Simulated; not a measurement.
TiC:
```cif
data_C2Ti2
_chemical_formula_sum 'Ti2 C2'
_space_group_name_H-M_alt 'P63/mmc'
_space_group_IT_number 194
_space_group_name_Hall '-P 6c 2c'
_cell_length_a 3.58245
_cell_length_b 3.58245
_cell_length_c 4.24864
_cell_angle_alpha 90.000
_cell_angle_beta 90.000
_cell_angle_gamma 120.000
loop_
_atom_site_label
_atom_site_type_symbol
_atom_site_symmetry_multiplicity
_atom_site_Wyckoff_symbol
_atom_site_fract_x
_atom_site_fract_y
_atom_site_fract_z
_atom_site_occupancy
Ti1 Ti 2 c 0.33333 0.66667 0.25000 1
C1 C 2 d 0.66667 0.33333 0.25000 1
```

Relaxed at zero pressure with plane-wave PAW PBEsol.

Q: The volume is lowered by 3 % and shape and atoms relax at that volume. What pressure results, and how do the axes share the change?

A: 6.6 GPa; a -1.1 %, b -1.1 %, c -0.8 %; the energy rises by 7 meV/atom.

Q: Give the new structure.

A: 
Space group P6₃/mmc (No. 194); a = b = 3.5418 Å, c = 4.2164 Å, α = β = 90.00°, γ = 120.00°

| atom | site | symmetry | x | y | z |
|---|---|---|---|---|---|
| Ti | 2c | -6m2 | 0.3333 | 0.6667 | 0.2500 |
| C | 2d | -6m2 | 0.6667 | 0.3333 | 0.2500 |

The phase is kept; no other phase was compared at this pressure.

Space group P6_3/mmc. The start of the workflow was typed in or built on a structure type; neither database checked (COD, Materials Project) lists it. It is not the phase usual at ambient conditions (space group No. 225). Symmetry was held in the PBEsol relaxation; whether a distortion lowers the energy is not shown. No spin polarisation was allowed. The volume moved by -18 % from the start of the relaxation.

Potentials: the earlier of the program's two PAW sets. The files were generated under PBE; for other functionals the program regenerates the frozen cores, and for LDA and PBEsol the local potential too.
